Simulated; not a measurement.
## Screening candidate structures of NaOs

The calculation used DFT PBE, scalar-relativistic, plane waves, PAW. Each cell gets a short relaxation within its symmetry: 420 eV, a coarse mesh through Γ, smearing of 0.2 eV, at most 16 steps to 0.08 eV/Å and 0.8 GPa. No spin polarisation. Energies are free energies per atom, good to about 0.1 eV/atom between metallic cells, end volumes are rough, and groups of ends are read at 0.1 Å.

The candidates are structure types from databases with the species swapped and random cells on Wyckoff sites, with guessed sizes.

| # | made from | sites | V start (Å³/atom) |
| --- | --- | --- | --- |
| 1 | MgNi cell (Pm-3m) | Na 1a; Os 1b | 17.8 |
| 2 | SnP cell (I4mm) | Na 2a; Os 2a | 16.1 |
| 3 | random sites (P4/mmm) | Na 1d; Os 1c | 17.9 |
| 4 | random sites (Fd-3m) | Na 8b; Os 8a | 21.7 |
| 5 | CeMg cell (P3m1) | Na 1b, 1a, 1b; Os 1a, 1b, 1a | 18.1 |
| 6 | random sites (Fm-3m) | Na 4a; Os 4b | 19.9 |
| 7 | TlF cell (Fmmm) | Na 4a; Os 4b | 17.4 |
| 8 | ZrCd cell (P4/nmm) | Na 2c; Os 2c | 18.9 |
| 9 | CrN cell (R-3m) | Na 3b; Os 3a | 14.4 |
| 10 | random sites (P6_3/mmc) | Na 2a; Os 2c | 20.2 |
| 11 | random sites (P2_1/m) | Na 2e; Os 2b | 21.1 |
| 12 | random sites (P3m1) | Na 1a; Os 1b | 19.3 |
| 13 | KO cell (Cmce) | Na 8e; Os 8f | 14.7 |
| 14 | CuBr cell (I-4m2) | Na 2a; Os 2d | 17.4 |
| 15 | random sites (P4/mmm) | Na 1c; Os 1d | 18.7 |
| 16 | random sites (Fmmm) | Na 8i; Os 8g | 18.4 |
| 17 | TaMo cell (Cmmm) | Na 2c; Os 2a | 17.0 |
| 18 | TiHg cell (P4/mmm) | Na 1d; Os 1a | 15.7 |
| 19 | random sites (P4/nmm) | Na 2c; Os 2b | 21.2 |
| 20 | ZrSe cell (P-6m2) | Na 1a; Os 1d | 15.7 |
| 21 | PrBi cell (Fm-3m) | Na 4b; Os 4a | 20.5 |
| 22 | random sites (Immm) | Na 2c; Os 2a | 20.9 |
| 23 | random sites (Pm-3m) | Na 3d; Os 3c | 21.1 |
| 24 | random sites (R-3m) | Na 3a; Os 3b | 19.7 |
| 25 | random sites (P-62m) | Na 3f, 1b; Os 1a, 3g | 21.4 |
| 26 | random sites (Immm) | Na 2a; Os 2c | 18.6 |
| 27 | random sites (P4/mmm) | Na 1a; Os 1b | 21.8 |
| 28 | random sites (Pmmn) | Na 2b; Os 2b | 18.0 |
| 29 | random sites (F-43m) | Na 4c; Os 4b | 20.7 |

Question: What does the screen give?

Answer: The lowest end, though stopped early, has space group Pmmn (No. 59) and 20.4 Å³/atom; only candidate 28 reaches it. The lowest start before relaxing, candidate 5, ends close behind. 1 other end lies within 0.1 eV/atom of it, so the top isn't resolved yet.

| # | E start (eV/atom) | E end (eV/atom) | end group | V end (Å³/atom) | finished | same end as |
| --- | --- | --- | --- | --- | --- | --- |
| 28 | 0.64 | 0.00 | Pmmn | 20.4 | stopped early | - |
| 8 | 0.57 | 0.06 | P4/nmm | 20.6 | yes | - |
| 5 | 0.50 | 0.13 | P3m1 | 17.7 | yes | - |
| 20 | 2.18 | 0.20 | P-6m2 | 16.4 | yes | - |
| 10 | 1.89 | 0.20 | P6_3/mmc | 16.4 | yes | - |
| 16 | 2.15 | 0.20 | Fmmm | 19.9 | stopped early | - |
| 17 | 0.70 | 0.22 | Cmmm | 16.5 | yes | - |
| 19 | 1.69 | 0.33 | P4/mmm | 16.9 | yes | - |
| 11 | 2.69 | 0.33 | Pmma | 16.9 | stopped early | - |
| 18 | 1.14 | 0.42 | P4/mmm | 17.1 | yes | 19 |
| 4 | 0.92 | 0.46 | Fd-3m | 15.8 | yes | - |
| 27 | 0.92 | 0.70 | P4/mmm | 18.7 | yes | - |
| 3 | 1.11 | 0.70 | P4/mmm | 18.7 | yes | 27 |
| 15 | 1.05 | 0.70 | P4/mmm | 18.7 | yes | 27 |
| 13 | 13.82 | 0.85 | Cmce | 16.5 | stopped early | - |
| 26 | 2.52 | 1.11 | Immm | 19.4 | stopped early | - |
| 22 | 2.64 | 1.19 | Immm | 20.0 | yes | - |
| 25 | 1.94 | 1.25 | P6/mmm | 17.9 | yes | - |
| 12 | 2.53 | 1.39 | P-6m2 | 24.9 | yes | - |
| 9 | 2.70 | 1.44 | Pm-3m | 16.5 | yes | - |
| 24 | 2.08 | 1.54 | Pm-3m | 16.9 | yes | 9 |
| 1 | 1.55 | 1.54 | Pm-3m | 17.0 | yes | 9 |
| 14 | 4.11 | 1.93 | I-4m2 | 14.8 | stopped early | - |
| 7 | 2.59 | 2.36 | Fm-3m | 19.2 | yes | - |
| 2 | 2.80 | 2.36 | Fm-3m | 19.5 | yes | 7 |
| 6 | 2.36 | 2.36 | Fm-3m | 19.5 | yes | 7 |
| 21 | 2.37 | 2.36 | Fm-3m | 19.6 | yes | 7 |
| 23 | 2.49 | 2.48 | Pm-3m | 22.4 | yes | - |
| 29 | 3.64 | 3.27 | F-43m | 31.4 | yes | - |

Energies count from the lowest end; groups are read at 0.1 Å. Cells stopped early, at the step cap or the time limit, are upper bounds. Ends are matched loosely, so a merged end can be a slightly distorted copy, and ends listed apart can be strained forms of one structure.

Spin–orbit coupling, which can matter for Os, is left out. The runs shown took about 7.3 CPU minutes on Intel(R) Xeon(R) 6975P-C (Granite Rapids), a shared host. Some candidate types were left out of the draw beforehand, so a known form may be missing.
